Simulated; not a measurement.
Relaxed TaS$_{2}$ (CdI2 type):

```
CELL_PARAMETERS angstrom
      3.36644     0.00000     0.00000
     -1.68322     2.91543     0.00000
      0.00000     0.00000     5.95434
ATOMIC_POSITIONS crystal
  Ta 0.00000 0.00000 0.00000
  S  0.33333 0.66667 0.25511
  S  0.66667 0.33333 0.74489
```

Scan: atom 3 (S, nearest neighbour Ta at 2.467 Å; its periodic images, 3.4 Å or more away, move with it) is displaced along Cartesian [111], direction (0.577, 0.577, 0.577) in Cartesian axes, by s. The other atoms stay.

Calculation: r2SCAN+rVV10 (plane waves to 500 eV, PAW, scalar-relativistic). k mesh 13×13×7 (Γ-centred), Fermi-Dirac smearing 0.05 eV. The energy includes the smearing's −TS. With partly filled bands, energies and forces of such displacements shift with the k mesh and the smearing. Spin-orbit coupling is left out, though Ta is heavy. TaS2 is run without spin polarisation. TaS2 was relaxed with its symmetry unable to fall. The zero of ΔE is the undisplaced structure. The last digit holds for this mesh only.

```tsv
s (Å)	ΔE (meV/cell)
-0.250	232.5
-0.200	155.0
-0.150	90.8
-0.100	41.9
-0.050	10.8
0.000	0.0
0.050	12.0
0.100	49.2
0.150	withheld
0.200	208.0
0.250	333.9
```

Q: Fit a polynomial form (powers 2, 3, 4) to the given rows and predict ΔE at s = 0.150.

A: Least squares on the 10 given rows: ΔE = (4543)·s² + (3262)·s³ + (-190.1)·s⁴, in meV/cell with s in Å; root-mean-square residual 0.32 meV/cell. At 0.150 the fit gives 113.1 meV/cell; the calculation gives 113.9 meV/cell, so the interpolation is off by -0.8 (-0.7 %). The quadratic term alone would give 102.2 meV/cell.

(A displaced cell: forces are minus the slopes of the energy, force constants its curvatures, and phonons follow from these.)
